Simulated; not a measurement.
Input file for the program:

Input:
```yaml
crystal:
  lattice:
    - [2.0722626396, 1.1964213928, 9.4783406251]
    - [-2.0722626396, 1.1964213928, 9.4783406251]
    - [0.0, -2.3928427856, 9.4783406251]
  atoms:
    - { symbol: Bi, position: [0.4008971897, 0.4008971897, 0.4008971897] }
    - { symbol: Bi, position: [0.5991028103, 0.5991028103, 0.5991028103] }
    - { symbol: Se, position: [0.0, 0.0, 0.0] }
    - { symbol: Se, position: [0.2104699535, 0.2104699535, 0.2104699535] }
    - { symbol: Se, position: [0.7895300465, 0.7895300465, 0.7895300465] }
kpoints:
  mp_grid: { grid: [8, 8, 8] }
  band_path:
    path:
      - [[0.0, 0.0, 0.0], [0.5, 0.5, 0.5], [0.8227111827, 0.1772888173, 0.5]]  # Γ-T-H_2
      - [[0.5, -0.1772888173, 0.1772888173], [0.5, 0.0, 0.0], [0.0, 0.0, 0.0], [0.3386444087, -0.3386444087, 0.0]]  # H_0-L-Γ-S_0
      - [[0.6613555913, 0.0, 0.3386444087], [0.5, 0.0, 0.5], [0.0, 0.0, 0.0]]  # S_2-F-Γ
      - [VBM, CBM]
    npoints: 16
basis: { xc_grid: 2 }
hamiltonian:
  xc: pbe
  dispersion: d3bj
  pseudopotentials: { kind: paw }
scf:
  n_extra_bands: 10
  convergence: { dr2_threshold: 0.0000000001 }
  occupations: { method: fixed }
checkpoint: { write: static.run }
output:
  forces: true
  stress: true
  eigenvalues: true
  cutoff_correction: 700 eV
  dos:
    e_range: [-15.0, 12.0]
    de: 0.05
    nscf_kmesh: { grid: [12, 12, 12] }
    projected: { site_lists: { cell: [Bi, Se] } }
```

Output (shortened):

```
basis.fft_grid_basis auto: the FFT boxes are laid along the combinations [[1, 0, -1], [0, 1, -1], [0, 0, 1]] of the cell's own vectors, 4.145, 4.145 and 9.776 …
Pseudopotential: Bi, paw, valence charge 15
Pseudopotential: Se, paw, valence charge 16
Functional definition: PBE
Crystal: 5 atoms, lattice volume = 140.998 Å³
Basis set: ecut = 420 eV, 2713 PW (Γ), FFT grids on a1−a3, a2−a3, a3, exchange–correlation on 60×60×144 points (8 copies of the dense FFT grid, shifted against one another)
Bands: 49, of which v1, the nominal top of the filled ones, is band 39 counted from 1 (38 counted from 0)
Symmetry: 12 space group operations
Space group: R-3m (ITA 166), of the structure as read, at distance tolerance 5.2e-5 Å
k-points: 65 of 512
SCF iter   1: F=—  HF=-41204.222384 eV  |F-HF|=—  |Δ(HF+E_count)|=         —  Δρ=1.22e-3  dr2=3.59e-3  ethr=1.77e-3  ⟨swp⟩=5.0  Hψ=10247  notcnv=0  defer=489
preconditioner: auto → Resta (q_TF=auto, 2.472 Å⁻¹)
SCF iter   2: F=—  HF=-41204.220539 eV  |F-HF|=—  |Δ(HF+E_count)|=   1.85e-3  Δρ=6.01e-4  dr2=6.00e-4  ethr=4.60e-6  ⟨swp⟩=3.0  Hψ=7170  notcnv=0  defer=515
SCF iter   3: F=—  HF=-41204.220675 eV  |F-HF|=—  |Δ(HF+E_count)|=   1.36e-4  Δρ=3.15e-4  dr2=1.71e-4  ethr=7.69e-7  ⟨swp⟩=2.1  Hψ=3650  notcnv=0  defer=515
SCF iter   4: F=—  HF=-41204.220785 eV  |F-HF|=—  |Δ(HF+E_count)|=   1.11e-4  Δρ=1.20e-4  dr2=4.34e-5  ethr=2.19e-7  ⟨swp⟩=3.0  Hψ=5522  notcnv=0  defer=459
SCF iter   5: F=—  HF=-41204.220793 eV  |F-HF|=—  |Δ(HF+E_count)|=   8.05e-6  Δρ=4.31e-5  dr2=3.16e-6  ethr=5.56e-8  ⟨swp⟩=2.0  Hψ=3643  notcnv=0  defer=281
SCF iter   6: F=—  HF=-41204.220790 eV  |F-HF|=—  |Δ(HF+E_count)|=   3.82e-6  Δρ=1.21e-5  dr2=2.69e-7  ethr=4.05e-9  ⟨swp⟩=2.0  Hψ=4567  notcnv=0  defer=241
SCF iter   7: F=—  HF=-41204.220790 eV  |F-HF|=—  |Δ(HF+E_count)|=   2.88e-7  Δρ=4.69e-6  dr2=3.23e-8  ethr=3.45e-10  ⟨swp⟩=2.0  Hψ=5542  notcnv=0  defer=241
SCF iter   8: F=—  HF=-41204.220790 eV  |F-HF|=—  |Δ(HF+E_count)|=   3.31e-8  Δρ=1.41e-6  dr2=2.89e-9  ethr=4.14e-11  ⟨swp⟩=2.0  Hψ=5542  notcnv=0  defer=241
SCF iter  10: F=-41204.220790 eV  HF=-41204.220790 eV  |F-HF|=3.64e-11  |Δ(HF+E_count)|=  4.07e-10  Δρ=1.48e-7  dr2=2.56e-11  ethr=1.00e-12  ⟨swp⟩=14.5  Hψ=18538  notcnv=0
SCF 1 converged in 10 iterations: F = -41204.220790 eV  dr2 = 2.56e-11
NSCF: frozen V_eff on 32 k-points
NSCF: frozen V_eff on 32 k-points
NSCF: frozen V_eff on 32 k-points
NSCF: frozen V_eff on 32 k-points
NSCF: frozen V_eff on 3 k-points
NSCF: frozen V_eff on 8 k-points
NSCF: frozen V_eff on 23 k-points
NSCF: frozen V_eff on 3 k-points
NSCF: frozen V_eff on 3 k-points
NSCF: frozen V_eff on 3 k-points
NSCF: frozen V_eff on 132 k-points
NSCF: frozen V_eff on 189 k-points
SCF converged after 10 iterations
Free energy (F): -41204.220790 eV
Harris-Foulkes:  -41204.220790 eV  (|F-HF|=3.64e-11)
Internal energy: -41204.220790 eV  (E = F + TS)
E sigma→0 (E₀):  -41204.220790 eV
Estimated correction to a cutoff of 700 eV: -0.004661 eV
Fermi energy:    9.224167 eV
--- Per-component energies (eV) ---
  E_band       = -1332.040914
  E_kinetic    = 957.702764
  E_local      = -10290.226279  (includes V_loc(G=0)·N_el)
  E_nonlocal   = -663.283586
  E_hartree    = 4581.660998
  E_xc         = -616.977743
  E_vxc        = -584.856143  (∫ρ·V_xc dr)
  E_paw        = -27059.132225  (= ΣΔE_a)
  E_vpaw       = 85.303099  (= ΣTr[D̂ρ^β])
  E_aug_tail   = -0.002627  (compensation charges beyond the density's cutoff)
  E_ewald      = -8111.945769
  E_disp       = -2.016323  (pairwise vdW)
  E_smearing   =  0.000000  (= −TS)
  E_closure    =  0.000000  (closes the sum)
  Σ components = -41204.220790   (vs F -41204.220790, Δ=0.00e0)
  [band-id]    e_kinetic+e_local+e_nonlocal+2·e_hartree+e_vxc+e_vpaw+e_augmentation_tail = -1332.040776   (vs E_band -1332.040914, Δ=1.38e-4)
--- Forces (eV/Å), atoms counted from 1 ---
  atom   1  Bi     0.00000000     0.00000000     0.00003493
  atom   2  Bi     0.00000000     0.00000000    -0.00003493
  atom   3  Se     0.00000000     0.00000000     0.00000000
  atom   4  Se     0.00000000     0.00000000     0.00009371
  atom   5  Se     0.00000000     0.00000000    -0.00009371
  max |Σ_I F_I| component: 0.0 eV/Å
--- Stress (GPa, compression-positive) ---
        0.000831       0.000000       0.000000
        0.000000       0.000831       0.000000
        0.000000       0.000000       0.000470
  P = ⅓ Tr σ = 0.0007 GPa (0.007 kbar)
--- Band table (eV; the first three rows and the last of 65) ---
  k-point 0: bands = ["-38.2110", "-38.2110", "-38.2103", "-38.2103", "-38.2081", "-38.2081", "-38.2078", "-38.2078", "-38.2068", "-38.2065", "-38.1187", "-38.1109", "-38.1109", "-38.0818", "-38.0818", "-13.9557", "-13.9557", "-13.9538", "-13.9538", …
  k-point 1: bands = ["-38.2110", "-38.2110", "-38.2103", "-38.2103", "-38.2081", "-38.2081", "-38.2078", "-38.2077", "-38.2068", "-38.2065", "-38.1186", "-38.1109", "-38.1109", "-38.0818", "-38.0818", "-13.9577", "-13.9554", "-13.9520", "-13.9501", …
  k-point 2: bands = ["-38.2109", "-38.2109", "-38.2104", "-38.2102", "-38.2082", "-38.2082", "-38.2078", "-38.2077", "-38.2067", "-38.2065", "-38.1186", "-38.1109", "-38.1109", "-38.0818", "-38.0817", "-13.9640", "-13.9606", "-13.9445", "-13.9435", …
  k-point 64: bands = ["-38.2110", "-38.2110", "-38.2103", "-38.2103", "-38.2081", "-38.2081", "-38.2078", "-38.2078", "-38.2068", "-38.2065", "-38.1187", "-38.1109", "-38.1109", "-38.0818", "-38.0818", "-13.9557", "-13.9557", "-13.9538", "-13.9538", …
```

Cost: very roughly 2.9 core-minutes on shared cores.

The PBE+D3(BJ) relaxation kept the symmetry of its start. Spin–orbit coupling is left out wherever it is not named.

Potentials: the later of the program's two PAW sets.

The program is a plane-wave DFT code.
